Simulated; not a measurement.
A starting guess for YSi$_{2}$:

```
CELL_PARAMETERS angstrom
      0.00000     3.39860     3.39860
      3.39860     0.00000     3.39860
      3.39860     3.39860     0.00000
ATOMIC_POSITIONS crystal
  Y  0.00000 0.00000 0.00000
  Si 0.25000 0.25000 0.25000
  Si 0.75000 0.75000 0.75000
```

Task: What pressure does the unnamed program at the PBE level (PAW) find here?

Result: -4.1 GPa.

Task: Cell and atoms are relaxed under the start's symmetry. What changes?

Result: The volume shrinks by 8.3 % and the energy changes by -30 meV/atom; space group Fm-3m. Structure at the end of this first relaxation, on a coarse k-mesh:
```
CELL_PARAMETERS angstrom
      0.00000     3.30227     3.30227
      3.30227     0.00000     3.30227
      3.30227     3.30227     0.00000
ATOMIC_POSITIONS crystal
  Y  0.00000 0.00000 0.00000
  Si 0.25000 0.25000 0.25000
  Si 0.75000 0.75000 0.75000
```

The cell is a constructed one: a structure type filled with these elements; neither database checked (COD, Materials Project) lists it. COD files the formula under space group No. 191, so this cell is another polymorph or a model. Its standing as an ambient phase is unchecked. Symmetry was held in the PBE relaxation; its stability against distortions is not shown here. The run is not spin-polarised.

Potentials: the later of the program's two PAW sets.
